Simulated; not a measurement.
With PBEsol (plane waves, PAW), Zn$_{4}$Te$_{3}$S in the tetragonal phase (P-4m2; Pearson symbol tP8) relaxes to a = 4.178 Å, c = 11.707 Å. Zn on 2g has 4 nearest neighbours from 2.40 Å (tetrahedral); S has 4 nearest neighbours from 2.40 Å (tetrahedral); Te on 2f has 4 nearest neighbours from 2.60 Å (tetrahedral); Zn on 2g has 4 nearest neighbours from 2.60 Å (tetrahedral). Against the elements it lies at -0.47 eV/atom, with no fitted shifts.

It is gapped at this level: 1.06 eV (direct). The valence maximum lies at Γ and the conduction minimum at Γ. Gap from PBEsol with spin–orbit coupling: 0.80 eV. The electron mass is 0.099 mₑ (isotropic).

An equation-of-state fit gives a bulk modulus of 55.5 GPa. The relaxed-ion elastic constants in GPa are C11 = 97.3, C12 = 26.5, C13 = 44.3, C33 = 75.3, C44 = 33.9, C66 = 17.0. The elastic constants imply a Debye temperature near 244 K. Perturbation theory gives ε∞ = 8.54 (xx = yy), 8.47 (zz). Born charges are Zn +1.85 to +2.12, S -2.50, Te -1.83 to -1.81 e. Without the LO–TO term the highest mode at Γ lies at 7.93 THz.

The start of the workflow was typed in or built on a structure type; neither database checked (COD, Materials Project) lists it. Whether it is the stable phase at ambient conditions was not checked. The PBEsol relaxation kept the symmetry of its start; its stability against distortions is not shown here. The references are the lowest solids computed at this level, not always the standard phases. Spin–orbit coupling is left out wherever it is not named.

Potentials: the earlier of the program's two PAW sets. The files were generated under PBE; for other functionals the program regenerates the frozen cores, and for LDA and PBEsol the local potential too.
